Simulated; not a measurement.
## SiGe, before and after

The cell of SiGe is invented: random cell by space group and Wyckoff sites (Pmm2, No. 25). Lengths were set from tabulated atomic sizes, so they are only a guess.

start:

Space group Pmm2 (No. 25). a = 3.533 Å, b = 6.238 Å, c = 3.231 Å, α = 90.00°, β = 90.00°, γ = 90.00°
```
atom  site  symmetry       x       y       z
  Si    2g       m..  0.0000  0.7402  0.0457
  Ge    1a       mm2  0.0000  0.0000  0.6161
  Ge    1b       mm2  0.0000  0.5000  0.7587
```

These are results of DFT PBE, scalar-relativistic, plane waves, PAW, not measurements. Cutoff 420 eV, Gaussian smearing, Γ-centred meshes. Cell and atoms relax first on a coarse mesh and then on a finer one. In between, the cell is made exact in the group found at 0.06 Å. In metals the finer mesh still leaves noise of several meV/atom or more. The steps can't lower the symmetry of their start. No spin polarisation.

end:

Space group P4/mmm (No. 123). a = 3.700 Å, b = 3.700 Å, c = 2.626 Å, α = 90.00°, β = 90.00°, γ = 90.00°
```
atom  site  symmetry       x       y       z
  Si    1c     4/mmm  0.5000  0.5000  0.0000
  Ge    1a     4/mmm  0.0000  0.0000  0.0000
```

The symmetry goes from Pmm2 (No. 25) to P4/mmm (No. 123), and the primitive cell from 4 to 2 atoms. The volume per atom grows by 1.0 %, from 17.8 to 18.0 Å³. The shortest distance goes from 1.76 Å (Si–Ge) to 2.62 Å (Si–Ge). The energy falls by about 2.6 eV/atom (the start's value is from the coarse mesh). The end is written in a standard setting, so origin, axes and order of atoms can differ from the start's.

```json
{"Volume per atom": "17.98 Å³", "Density": "4.65 g/cm³", "Energy over the elements": "+0.34 eV/atom", "Gap on the 20×16×14 mesh of the 2-atom cell": "0 eV (a metal)"}
```

Energies over the elements count from the elements' standard structures at the same level, with no fitted energy shifts. A positive value: parting into the elements would lower its energy.

The last run used Gaussian smearing of 0.10 eV. A later test with randomly moved atoms ended 4 meV/atom lower on a coarse mesh, in Pmmn at a loose tolerance, which is no clear verdict on its stability. In all, the 3 runs took 3.3 min on 1 thread of Intel(R) Xeon(R) Platinum 8488C (Sapphire Rapids), with other jobs on the host. Another cell of SiGe relaxed alike, in P6_3mc (a Materials Project cell), lies 0.30 eV/atom lower, so this cell isn't the stable form at this level.
